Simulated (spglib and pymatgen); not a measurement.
WS2 in P-3m1

Space group P-3m1 (No. 164); a = b = 3.183 Å, c = 35.181 Å, α = β = 90.00°, γ = 120.00°

```tsv
atom	site	symmetry	x	y	z
W	2d	3m.	0.6667	0.3333	0.4077
W	2d	3m.	0.3333	0.6667	0.2234
S	2d	3m.	0.6667	0.3333	0.1788
S	2d	3m.	0.3333	0.6667	0.4520
S	2d	3m.	0.3333	0.6667	0.3634
S	2d	3m.	0.6667	0.3333	0.2677
```

All S atoms are moved by 0.15 Å along [010], the rest is kept.

### Question
Give the symmetry of the changed crystal and its independent sites.

### Answer
Monoclinic, point group 2 (order 2, from 12), Pearson symbol mS24. (No energy is implied.) Sites in one of the equivalent settings:

Space group C2 (No. 5); a = 5.5133 Å, b = 3.1831 Å, c = 35.1806 Å, α = β = γ = 90.00°

```csv
atom,site,symmetry,x,y,z
W,4c,1,0.3333,0.0000,0.4077
W,4c,1,0.1667,0.5000,0.2234
S,4c,1,0.3333,0.0471,0.1788
S,4c,1,0.3333,0.0471,0.5480
S,4c,1,0.3333,0.0471,0.6366
S,4c,1,0.3333,0.0471,0.2677
```

Coordinates from mp-1028441 of the Materials Project (computed, not measured). By spglib and pymatgen, symprec 0.01 Å.
